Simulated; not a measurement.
**Two-dimensional CaO, first-principles data**

CaO:
```yaml
crystal:
  lattice:
    - [3.86372, 0.00000, 0.00000]
    - [-1.93186, 3.34608, 0.00000]
    - [0.00000, 0.00000, 31.00000]
  atoms:
    - { symbol: Ca, position: [0.33333, 0.66667, 0.46170] }
    - { symbol: O, position: [0.66667, 0.33333, 0.46333] }
    - { symbol: O, position: [0.33333, 0.66667, 0.53667] }
    - { symbol: Ca, position: [0.66667, 0.33333, 0.53830] }
```
The layer is periodic in x and y and isolated along z.

Method: DFT-r²SCAN+D4 with PAW potentials. Lattice and atoms are relaxed at this level; other levels are named.

### Structure

```
Property                                    Result
-------------------------------------  -----------
In-plane lattice                       a = 3.864 Å
Distance between the outermost nuclei       2.37 Å
```

### Electronic structure

```
Item                                                     Result
-------------------------------------------  ------------------
Band gap                                     3.32 eV (indirect)
Valence-band maximum                                       at K
Conduction-band minimum                                    at Γ
Ionisation potential (Kohn–Sham)                        4.35 eV
Electron affinity (Kohn–Sham)                           1.03 eV
Electron effective mass, in the valley at Γ             0.77 mₑ
Hole effective mass, in the valley at K                  6.8 mₑ
HSE06 gap on the r²SCAN+D4 cell                         3.98 eV
HSE06 ionisation potential                              5.04 eV
```

Space group P-3m1. The layer was typed in or built on a layer type; whether it exists free-standing was not checked. The cell was relaxed with r²SCAN+D4 under the symmetry of its start; its stability against distortions is not shown here.

Potentials: the later of the program's two PAW sets.
